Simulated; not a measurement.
TiS2 (CdI2 type, space group No. 164) at seven volumes, plane-wave PAW LDA, shape and atoms relaxed at each. One row is withheld.

```json
[
 {"V (Å³/atom)": "15.722", "P (GPa)": "6.29"},
 {"V (Å³/atom)": "16.240", "P (GPa)": "3.69"},
 {"V (Å³/atom)": "16.758", "P (GPa)": "?"},
 {"V (Å³/atom)": "17.277", "P (GPa)": "0.00"},
 {"V (Å³/atom)": "17.795", "P (GPa)": "-1.15"},
 {"V (Å³/atom)": "18.313", "P (GPa)": "-1.88"},
 {"V (Å³/atom)": "18.832", "P (GPa)": "-2.10"}
]
```

Q: Fit the shown pressures and predict the withheld one.

A: P = (3/2)B₀(x^(7/2) − x^(5/2))[1 + (3/4)(B′ − 4)(x − 1)] with x = (V₀/V)^(2/3). Least squares on the six rows gives V₀ = 17.269 Å³/atom, B₀ = 42.3 GPa, B′ = 10.78. At V = 16.758, x = 1.0202 and P = 1.49 GPa. The run itself gave 1.62 GPa.

Space group P-3m1 (CdI2 type). The cell was relaxed with LDA under the symmetry of its start; of distortions, only those at the zone centre were tested. No spin polarisation was allowed. A crystal of weakly bound layers computed without a dispersion correction: the cell and the soft elastic constants depend strongly on that.

Potentials: the earlier of the program's two PAW sets. The files were generated under PBE; for other functionals the program regenerates the frozen cores, and for LDA and PBEsol the local potential too.
